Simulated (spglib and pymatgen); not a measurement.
Film: TbN, Fm-3m (No. 225), a = b = c = 4.9253 Å, α = β = γ = 90.00°.

Substrate: ZnO, P6₃mc (No. 186), a = b = 3.2373 Å, c = 5.2221 Å, α = β = 90.00°, γ = 120.00°; face (001).

**Question.** How well do low-index faces of TbN match ZnO (001)? Give a small common cell within about 3 % in length and 1 % in angle.

**Answer.** This is not unique; one that fits is lattice matching after Zur and McGill, cells up to 250 Å², about 3 % in length and 1 % in angle, strain as put on the film; geometry alone, chemistry at the interface ignored.

```csv
film face,film meshes,substrate meshes,area (Å²),side 1 (Å),side 2 (Å),angle (°),strain 1 (%),strain 2 (%)
(001),15,20,181.5,11.21,17.13,70.9,+1.8,-1.6
(110),8,15,136.1,9.71,14.84,70.9,-1.4,+0.4
(111),16,19,172.5,14.11,14.11,60.0,+1.3,+1.3
(211),none,–,–,–,–,–,–,–
```

ZnO: Coordinates from mp-2133 of the Materials Project (computed, not measured).

Structure: Materials Project mp-2117, relaxed with DFT. By spglib and pymatgen, symprec 0.01 Å.
